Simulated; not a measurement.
An input:

Input:
```yaml
crystal:
  lattice:
    - [3.1328470649, 0.0, 0.0]
    - [-1.5664235325, 2.7131251444, 0.0]
    - [0.0, 0.0, 3.4886713654]
  atoms:
    - { symbol: Zr, position: [0.0, 0.0, 0.0] }
    - { symbol: B, position: [0.3333333333, 0.6666666667, 0.5] }
    - { symbol: B, position: [0.6666666667, 0.3333333333, 0.5] }
kpoints:
  mp_grid: { grid: [15, 15, 12] }
  band_path:
    path:
      - [[0.0, 0.0, 0.0], [0.5, 0.0, 0.0], [0.3333333333, 0.3333333333, 0.0], [0.0, 0.0, 0.0], [0.0, 0.0, 0.5], [0.5, 0.0, 0.5], [0.3333333333, 0.3333333333, 0.5], [0.0, 0.0, 0.5]]  # Γ-M-K-Γ-A-L-H-A
      - [[0.5, 0.0, 0.5], [0.5, 0.0, 0.0]]  # L-M
      - [[0.3333333333, 0.3333333333, 0.5], [0.3333333333, 0.3333333333, 0.0]]  # H-K
    npoints: 12
basis: { xc_grid: 2 }
hamiltonian:
  xc: lda
  pseudopotentials: { kind: paw }
scf:
  n_extra_bands: 8
  convergence: { dr2_threshold: 0.0000000001 }
  occupations: { method: gaussian, width: 0.05 }
checkpoint: { write: metal.run }
output:
  forces: true
  stress: true
  eigenvalues: true
  cutoff_correction: 700 eV
  dos:
    e_range: [-15.0, 12.0]
    de: 0.05
    nscf_kmesh: { grid: [23, 23, 18] }
    projected: { site_lists: { cell: [B, Zr] } }
```

### Question
How many symmetry operations and irreducible k-points will the run report?

### Answer
24 operations, 189 of 2700 k-points.

### Question
With a cutoff of 420 eV, how many plane waves at Γ?

### Answer
563.

It took around 21 core-seconds (rough) on shared server cores.

Space group P6/mmm. Symmetry was held in the LDA relaxation; of distortions, only those at the zone centre were tested. No spin polarisation was allowed.

Potentials: the later of the program's two PAW sets.

The program is a plane-wave DFT code.
